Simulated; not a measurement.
The relaxed structure here is a generated cell of Te2Mo: the first start was made by placing the elements on the sites of a structure type, and the end was not matched to a known phase here, so it may be hypothetical. Known forms of Te2Mo include space group No. 194.

The end point of a relaxation of Te2Mo. Computed with r2SCAN (plane waves to 500 eV, PAW, scalar-relativistic).

```
CELL_PARAMETERS angstrom
      0.00000     3.31968     3.31968
      3.31968     0.00000     3.31968
      3.31968     3.31968     0.00000
ATOMIC_POSITIONS crystal
  Mo 0.00000 0.00000 0.00000
  Te 0.25000 0.25000 0.25000
  Te 0.75000 0.75000 0.75000
```

Problem. Find the space group and the Wyckoff positions (tolerance 0.01 Å).

Solution. Space group Fm-3m (No. 225); a = 6.6394 Å, b = 6.6394 Å, c = 6.6394 Å, α = 90.00°, β = 90.00°, γ = 90.00°

```tsv
atom	site	symmetry	x	y	z
Mo	4a	m-3m	0.0000	0.0000	0.0000
Te	8c	-43m	0.2500	0.2500	0.2500
```

This is the AFLOW prototype AB2_cF12_225_a_c (C1, as in CaF2).

Problem. Give the shortest distances between elements (the closest pairs, up to four, under 3.6 Å).

Solution. Mo–Te 2.87 Å; Te–Te 3.32 Å.

```yaml
volume_per_atom: 24.39 Å³
band_gap: no gap (metallic)
Density of states at the Fermi level: about 1.6 states/eV/atom (0.05 eV Fermi–Dirac broadening, 12×12×12 k-mesh)
```

No spin polarisation in the result. A magnetic state may lie lower.

The run could not lower the symmetry of its start; a shaken copy of this end point relaxes with r2SCAN to C2/m (No. 12), 0.10 eV/atom lower.
